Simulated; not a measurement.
ZrSe (CsCl type), relaxed with PBE (plane waves, PAW): a = b = c = 3.3583 Å, α = β = γ = 90.00°.

```
Property              Result
--------------------  ------
ΔH_f (eV/atom)         -1.14
B₀ by P(V) fit (GPa)     121
```

Task: The same phase is relaxed and computed with PBEsol in the same code. What are the cell and these values now?

Result: a = 3.3133 Å, b = 3.3133 Å, c = 3.3133 Å, α = 90.00°, β = 90.00°, γ = 90.00°.

- ΔH_f (eV/atom): -1.25
- B₀ by P(V) fit (GPa): 135

Constructed cells (a structure type filled with these elements, in neither database checked): ZrSe, CsCl type. All cells were relaxed under the symmetry of their starts (and spin orders); stability against distortions was not tested throughout. Named crystals with no word on spin ran without spin polarisation. Spin–orbit coupling is left out wherever it is not named.

Potentials: the earlier of the program's two PAW sets. The files were generated under PBE; for other functionals the program regenerates the frozen cores, and for LDA and PBEsol the local potential too.

The program is a plane-wave DFT code.

Formation energies count from the lowest solids of the elements computed at the same level, not from gases.
